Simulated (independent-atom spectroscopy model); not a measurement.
## X-ray reflectivity of ZnO / Ta / MgO / Si

Calculated: specular X-ray reflectivity by Parratt recursion with Névot-Croce roughness and Henke factors; no beam divergence or background; θ is the grazing angle of incidence, not 2θ. Photon energy 6930.3 eV; layers from the top.

```
layer  density (g/cm³)  thickness (nm)  roughness of its top (nm)
  ZnO             5.09            9.44                       0.93
   Ta            15.57            27.6                       0.96
  MgO             3.55            4.21                        0.1
   Si             2.33       substrate                       0.34
```

(θ (°), log₁₀ R): (0.080, -0.01), (0.110, -0.01), (0.140, -0.01), (0.170, -0.01), (0.200, -0.02), (0.230, -0.02), (0.260, -0.02), (0.290, -0.03), (0.320, -0.04), (0.350, -0.05), (0.380, -0.06), (0.410, -0.09), (0.440, -0.14), (0.470, -0.21), (0.500, -0.31), (0.530, -0.39), (0.560, -0.45), (0.590, -0.63), (0.620, -0.81), (0.650, -0.93), (0.680, -1.33), (0.710, -1.34), (0.740, -1.35), (0.770, -1.81), (0.800, -2.58), (0.830, -2.14), (0.860, -2.08), (0.890, -2.34), (0.920, -2.79), (0.950, -4.00), (0.980, -2.86), (1.010, -2.32), (1.040, -2.27), (1.070, -2.66), (1.100, -4.86), (1.130, -2.77), (1.160, -2.41), (1.190, -2.52), (1.220, -3.10), (1.250, -4.03), (1.280, -3.04), (1.310, -2.85), (1.340, -2.99), (1.370, -3.27), (1.400, -3.44), (1.430, -3.49), (1.460, -3.47), (1.490, -3.32), (1.520, -3.24), (1.550, -3.36), (1.580, -3.77), (1.610, -3.98), (1.640, -3.58), (1.670, -3.42), (1.700, -3.53), (1.730, -3.86), (1.760, -4.08), (1.790, -3.87), (1.820, -3.73), (1.850, -3.77)

The reflectivity stays below one half from 0.5° on. Away from its ends the grid shows 7 minima deeper than 0.02 in log₁₀ R, and log₁₀ R is -3.8 at 1.85°.
